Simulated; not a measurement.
CdI$_{2}$ (CdI2 type)

```yaml
crystal:
  lattice:
    - [4.24651, 0.00000, 0.00000]
    - [-2.12326, 3.67759, 0.00000]
    - [0.00000, 0.00000, 6.89622]
  atoms:
    - { symbol: Cd, position: [0.00000, 0.00000, 0.00000] }
    - { symbol: I, position: [0.33333, 0.66667, 0.24938] }
    - { symbol: I, position: [0.66667, 0.33333, 0.75062] }
```

Scan: atom 2 (I, nearest neighbour Cd at 2.995 Å; its periodic images, 4.2 Å or more away, move with it) is displaced along Cartesian [111], direction (0.577, 0.577, 0.577) in Cartesian axes, by s. The other atoms stay.

Level of theory: r2SCAN+rVV10 (plane waves to 500 eV, PAW, scalar-relativistic). k mesh 7×7×4 (Γ-centred), Fermi-Dirac smearing 0.05 eV. Energies are smeared free energies. CdI2 was relaxed with its symmetry unable to fall. Spin-orbit coupling is left out, though I is heavy. ΔE is measured from the undisplaced structure.

```json
[
 {"s (Å)": "-0.300", "ΔE (meV/cell)": "129.9"},
 {"s (Å)": "-0.240", "ΔE (meV/cell)": "79.3"},
 {"s (Å)": "-0.180", "ΔE (meV/cell)": "42.5"},
 {"s (Å)": "-0.120", "ΔE (meV/cell)": "18.0"},
 {"s (Å)": "-0.060", "ΔE (meV/cell)": "4.3"},
 {"s (Å)": "0.000", "ΔE (meV/cell)": "0.0"},
 {"s (Å)": "0.060", "ΔE (meV/cell)": "3.9"},
 {"s (Å)": "0.120", "ΔE (meV/cell)": "14.9"},
 {"s (Å)": "0.180", "ΔE (meV/cell)": "32.2"},
 {"s (Å)": "0.240", "ΔE (meV/cell)": "54.7"},
 {"s (Å)": "0.300", "ΔE (meV/cell)": "81.9"}
]
```

### Question
What force constant k = d²E/ds² at s = 0 does the table give?

### Answer
2.3 eV/Å². It is the second difference of the nearest points, corrected with the next pair.

### Question
With k = 2.28 eV/Å² from the forces, is the well harmonic out to s = 0.300 Å?

### Answer
½ks² = 102.5 meV/cell against the computed 81.9 meV/cell, so the well is softer than harmonic there.

(A displaced cell: forces are minus the slopes of the energy, force constants its curvatures, and phonons follow from these.)
